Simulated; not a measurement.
How far is this Mg₂ZnSe₂S from the hull?

Computed with DFT PBE, scalar-relativistic, plane waves, PAW. Settings: cutoff 420 eV, Γ-centred meshes spaced at most about 0.3 Å⁻¹ (2π included), Gaussian smearing. No spin polarisation.

Energies over the elements count from the elements' standard structures at the same level, with no fitted energy shifts.

All energies are static (0 K, no zero-point motion). The reference forms of S and Se are held partly by dispersion forces, which this level lacks.

The competitors are the elements and 25 reference phases of this chemical system (from databases or known types, among them Mg15Zn, Mg2SeS, Mg2Zn, Mg2Zn11, Mg3Zn, Mg4Se3S, Mg5Se, Mg5Zn), relaxed at the same level; some compounds that the Crystallography Open Database lists (Mg21Zn25, Mg4Zn7) aren't among them, so the margin is a lower bound.

The candidate was reached from: Sr2CuBrO2 type (R-3m).

```xyz
6
Lattice="1.9934 1.1509 10.2241 -1.9934 1.1509 10.2241 0.0000 -2.3018 10.2241" Properties=species:S:1:pos:R:3 pbc="T T T"
Mg    0.0000    0.0000   21.9306
Mg    0.0000    0.0000    8.7418
Zn    0.0000    0.0000   15.3362
Se    0.0000    0.0000   13.0790
Se    0.0000    0.0000   17.5935
S     0.0000    0.0000    0.0000
```

Task: Into what would it decompose?

Result: Its formation energy is -0.920 eV/atom. The lowest competing mixture at this composition is this:

```
phase       space group             source  share of atoms  ΔE_f (eV/atom)
  MgS   Fm-3m (No. 225)      textbook type          0.3333          -1.444
 MgSe  P6_3mc (No. 186)  Materials Project          0.3333          -1.261
 ZnSe   F-43m (No. 216)  Materials Project          0.3333          -0.713
```

The mixture lies at -1.139 eV/atom, and the candidate lies at least 0.22 eV/atom above it. The candidate matches no cell in the subsets of the Crystallography Open Database and the Materials Project at hand. A phase this far over the hull is unlikely to be made.
